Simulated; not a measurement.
**Ta3Ru: an elastic run with strain amplitude 0.001**

Computed with an electronic-structure code, DFT PBEsol, scalar-relativistic, plane waves, PAW.

Launched with:
```bash
dft run input.yaml --threads 1 --pin off --max-ram 3072MiB --backend cpu --events-out ev --progress --plain --runs-dir out
```

Input (bare energies are in eV):
```yaml
crystal:
  lattice:
    - [0.0, 3.1978615627, 3.1978615627]
    - [3.1978615627, 0.0, 3.1978615627]
    - [3.1978615627, 3.1978615627, 0.0]
  atoms:
    - { symbol: Ta, position: [0.25, 0.25, 0.25] }
    - { symbol: Ta, position: [0.75, 0.75, 0.75] }
    - { symbol: Ta, position: [0.5, 0.5, 0.5] }
    - { symbol: Ru, position: [0.0, 0.0, 0.0] }
basis:
  ecutwfc: 420
kpoints:
  mp_grid: { grid: [12, 12, 12] }
hamiltonian:
  xc: pbesol
scf:
  occupations: { method: fermi_dirac, width: 0.15 }
output:
  forces: true
  stress: true
  eigenvalues: true
elastic:
  mode: relaxed_ion
  stencil: two_point
  amplitude: 0.001
```

From the output:
```
--- Elastic constants: 2 strain directions × 2 members + reference (group order 48) ---
  dense FFT box of the reference and of every strained cell: 32×32×32
  strains applied: 11, 23; error gains: componentwise 1.00 (the most a stress slope's error grows in a printed constant), spectral 1.73 (1 for all six strains in a standard setting)
  C = ∂σ_k/∂η_j (tension-positive GPa; Voigt order 11 22 33 23 13 12):
       392.127    165.232    165.232      0.000      0.000      0.000
       165.232    392.127    165.232      0.000      0.000     -0.000
       165.232    165.232    392.127      0.000     -0.000     -0.000
         0.000      0.000      0.000     83.131     -0.000      0.000
         0.000     -0.000     -0.000      0.000     83.131     -0.000
        -0.000      0.000     -0.000      0.000      0.000     83.131
  reference stress σ⁰ (GPa):      0.002      0.002      0.002     -0.000     -0.000     -0.000
  C* (energy form; C + prestress term) asymmetry max|C*_kj − C*_jk| = 2.842e-14 GPa — a small one proves nothing (zero by symmetry where the batch's group is 432, −43m or m−3m); a large one is finite-difference/SCF noise where every solve ...
  moduli (Voigt/Reuss/Hill, GPa): K = 240.86/240.86/240.86   G = 95.26/93.08/94.17   E = 249.94   ν = 0.327
  mechanically stable: yes (min eigenvalue of sym C = 83.13 GPa)
  the stresses are not corrected for the forces that the relaxations left standing (`elastic.f_tol`)
  strain η (Voigt 11):  stress-route row diagonal C_11 = 392.13 GPa, energy-path curvature d²(F+E_count+ΔE)/dδ²/Ω₀ = 392.13 GPa
         δ    σ_11 (GPa) F (eV) n_scf n_hpsi n_pw
    -1.000e-3      -0.3916      -35236.9537396       8   90857   1303   relax 0 steps, max|allowed force component| 6.94e-17 eV/Å
     1.000e-3       0.3926      -35236.9537343       5   72719   1303   relax 0 steps, max|allowed force component| 5.55e-17 eV/Å
  strain η (Voigt 23):  stress-route row diagonal C_44 = 83.13 GPa, energy-path curvature d²(F+E_count+ΔE)/dδ²/Ω₀ = 83.14 GPa
         δ    σ_23 (GPa) F (eV) n_scf n_hpsi n_pw
    -1.000e-3      -0.0831      -35236.9538002       8  146307   1303   relax 3 steps, max|allowed force component| 1.09e-7 eV/Å
     1.000e-3       0.0831      -35236.9538002       8  146114   1303   relax 3 steps, max|allowed force component| 1.09e-7 eV/Å
```

The run took 2.6 min on 1 thread of Intel(R) Xeon(R) 6975P-C (Granite Rapids) (shared host), peak memory 0.82 GiB.

Beside the reference run (Settings: 420 eV plane-wave cutoff, Γ-centred 12×12×12 mesh, Fermi-Dirac smearing of 0.15 eV. No spin polarisation.), the elastic coefficients (GPa; two-point stencil, strain 0.002 and ions relaxed unless stated):
| setting | C11 | C12 | C44 |
| --- | --- | --- | --- |
| reference run | 392.1 | 165.2 | 83.1 |
| strain amplitude 0.001 | 392.1 | 165.2 | 83.1 |

In a metal, frequencies and elastic constants depend on the k mesh and the smearing, soft modes and shear constants most. Spin–orbit coupling is left out, which can shift energies with elements as heavy as these.